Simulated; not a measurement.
An input:

Input:
```yaml
crystal:
  lattice:
    - [3.7700000986, 0.0, 0.0]
    - [-1.8850000493, 3.2649158577, 0.0]
    - [0.0, 0.0, 12.13]
  atoms:
    - { symbol: La, position: [0.0, 0.0, 0.0] }
    - { symbol: La, position: [0.0, 0.0, 0.5] }
    - { symbol: La, position: [0.3333333333, 0.6666666667, 0.25] }
    - { symbol: La, position: [0.6666666667, 0.3333333333, 0.75] }
kpoints:
  mp_grid: { grid: [10, 10, 3] }
basis: { xc_grid: 2 }
hamiltonian:
  xc: lda
  pseudopotentials: { kind: paw }
scf:
  occupations: { method: gaussian, width: 0.1 }
relax:
  f_tol: 0.02
  max_steps: 150
  cell: {}
output: { eigenvalues: true }
```

Task: How many symmetry operations and irreducible k-points will the run report?

Result: 24 operations, 28 of 300 k-points.

Task: With a cutoff of 420 eV, how many plane waves at Γ?

Result: 2909.

It took roughly 67 core-seconds on shared server cores.

Space group P6_3/mmc (dhcp (α-La type)). The LDA relaxation kept the symmetry of its start. Spin–orbit coupling is left out wherever it is not named.

Potentials: the later of the program's two PAW sets.

The program is a plane-wave DFT code.
